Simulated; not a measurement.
## TiO₂, first-principles data

TiO₂:
```yaml
crystal:
  lattice:
    - [5.11905, 0.00000, 0.00000]
    - [0.00000, 9.16956, 0.00000]
    - [0.00000, 0.00000, 5.43977]
  atoms:
    - { symbol: Ti, position: [0.13797, 0.37108, 0.40478] }
    - { symbol: Ti, position: [0.86203, 0.62892, 0.59522] }
    - { symbol: Ti, position: [0.36203, 0.62892, 0.90478] }
    - { symbol: Ti, position: [0.63797, 0.37108, 0.09522] }
    - { symbol: Ti, position: [0.63797, 0.12892, 0.59522] }
    - { symbol: Ti, position: [0.36203, 0.87108, 0.40478] }
    - { symbol: Ti, position: [0.86203, 0.87108, 0.09522] }
    - { symbol: Ti, position: [0.13797, 0.12892, 0.90478] }
    - { symbol: O, position: [0.46470, 0.26999, 0.39074] }
    - { symbol: O, position: [0.53530, 0.73001, 0.60926] }
    - { symbol: O, position: [0.03530, 0.73001, 0.89074] }
    - { symbol: O, position: [0.96470, 0.26999, 0.10926] }
    - { symbol: O, position: [0.96470, 0.23001, 0.60926] }
    - { symbol: O, position: [0.03530, 0.76999, 0.39074] }
    - { symbol: O, position: [0.53530, 0.76999, 0.10926] }
    - { symbol: O, position: [0.46470, 0.23001, 0.89074] }
    - { symbol: O, position: [0.81578, 0.01034, 0.85154] }
    - { symbol: O, position: [0.18422, 0.98966, 0.14846] }
    - { symbol: O, position: [0.68422, 0.98966, 0.35154] }
    - { symbol: O, position: [0.31578, 0.01034, 0.64846] }
    - { symbol: O, position: [0.31578, 0.48966, 0.14846] }
    - { symbol: O, position: [0.68422, 0.51034, 0.85154] }
    - { symbol: O, position: [0.18422, 0.51034, 0.64846] }
    - { symbol: O, position: [0.81578, 0.48966, 0.35154] }
```

Space group Pbca (No. 61); conventional cell a = 5.1191 Å, b = 9.1696 Å, c = 5.4398 Å, α = 90.00°, β = 90.00°, γ = 90.00°.

Method: PBEsol (plane waves, PAW). Geometry: relaxed at this level of theory. Other levels are named where they apply.

**Cell and energy**

```
Quantity                                                      Result
-----------------------------------------------------  -------------
Volume per atom                                             10.64 Å³
Density                                                   4.16 g/cm³
Formation energy from the elements (no fitted shifts)  -3.08 eV/atom
```

**Electronic structure**

```
Quantity                                                    Value
----------------------------  -----------------------------------
Band gap                                         2.35 eV (direct)
Valence-band maximum                                         at Γ
Conduction-band minimum                                      at Γ
Electron effective mass       0.57, 5.1, 11 mₑ (principal values)
Hole effective mass           1.4, 1.4, 1.6 mₑ (principal values)
HSE06 gap on the PBEsol cell                              3.88 eV
```

**Mechanics**

```
Property                                                                                                                                    Value
--------------------------------------------  ---------------------------------------------------------------------------------------------------
Bulk modulus (Birch–Murnaghan fit)                                                                                                        196 GPa
Pressure derivative B′                                                                                                                        4.7
Elastic constants (relaxed ions, GPa)         C11 = 303, C22 = 303, C33 = 316, C12 = 174, C13 = 152, C23 = 167, C44 = 85.6, C55 = 104, C66 = 99.6
Mechanical stability                                                                                       stable (all eigenvalues of C positive)
Hill bulk and shear moduli                                                                                                       212 and 85.2 GPa
Young's modulus                                                                                                                           225 GPa
Poisson's ratio                                                                                                                              0.32
Debye temperature from the elastic constants                                                                                                687 K
```

The PBEsol relaxation kept the symmetry of its start. The run is not spin-polarised. The references are the lowest solids computed at this level, not always the standard phases (solids in place of the gases).

Potentials: the earlier of the program's two PAW sets. The files were generated under PBE; for other functionals the program regenerates the frozen cores, and for LDA and PBEsol the local potential too.
